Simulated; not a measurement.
YN:
Space group Fm-3m (No. 225); a = b = c = 4.8958 Å, α = β = γ = 90.00°

```json
[
 {"atom": "Y", "site": "4a", "symmetry": "m-3m", "x": "0.0000", "y": "0.0000", "z": "0.0000"},
 {"atom": "N", "site": "4b", "symmetry": "m-3m", "x": "0.5000", "y": "0.5000", "z": "0.5000"}
]
```
(The calculation used a cell of 2 atoms; values per cell refer to that cell.)

This is the r²SCAN-relaxed structure.

Question: All from the unnamed program at the r²SCAN level (PAW), unless another level is named. Estimate the formation energy from the elements (no fitted shifts).

Answer: -1.97 eV/atom.

Question: What about the hole effective mass with spin–orbit coupling, band 2 of 2 at the edge?

Answer: 0.24 along [100], 0.28 along [110], 0.31 along [111] (mₑ).

Question: Next, the conduction-band minimum?

Answer: at X (3 equivalent valleys).

Question: What about the weight of the valence-edge state by species (Voronoi cells)?

Answer: N 93 %, Y 7 %.

The cell was relaxed with r²SCAN under the symmetry of its start. The run is not spin-polarised. The references are the lowest solids computed at this level, not always the standard phases (solids in place of the gases). Spin–orbit coupling is left out wherever it is not named.

Potentials: the later of the program's two PAW sets.

Edges and masses are those of Kohn–Sham bands, whose gap is no quasiparticle gap.
